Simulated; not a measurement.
CeO2 (fluorite, Fm-3m) at seven volumes, PBE in a plane-wave PAW code, scaled uniformly. One row is withheld.

```json
[
 {"V (Å³/atom)": "12.373", "P (GPa)": "?"},
 {"V (Å³/atom)": "12.781", "P (GPa)": "12.35"},
 {"V (Å³/atom)": "13.189", "P (GPa)": "5.67"},
 {"V (Å³/atom)": "13.596", "P (GPa)": "-0.01"},
 {"V (Å³/atom)": "14.004", "P (GPa)": "-4.81"},
 {"V (Å³/atom)": "14.412", "P (GPa)": "-8.90"},
 {"V (Å³/atom)": "14.820", "P (GPa)": "-12.36"}
]
```

Fit the shown pressures and predict the withheld one.

P = (3/2)B₀(x^(7/2) − x^(5/2))[1 + (3/4)(B′ − 4)(x − 1)] with x = (V₀/V)^(2/3). Least squares on the six rows gives V₀ = 13.596 Å³/atom, B₀ = 174 GPa, B′ = 4.49. At V = 12.373, x = 1.0649 and P = 20.28 GPa. The run itself gave 20.21 GPa.

Symmetry was held in the PBE relaxation. The workflow began spin-polarised and lost its moments. The 4f shell is in the valence. No Hubbard U is applied. Scalar-relativistic: spin–orbit coupling is off unless named, which matters more the heavier the elements.

Potentials: the later of the program's two PAW sets.
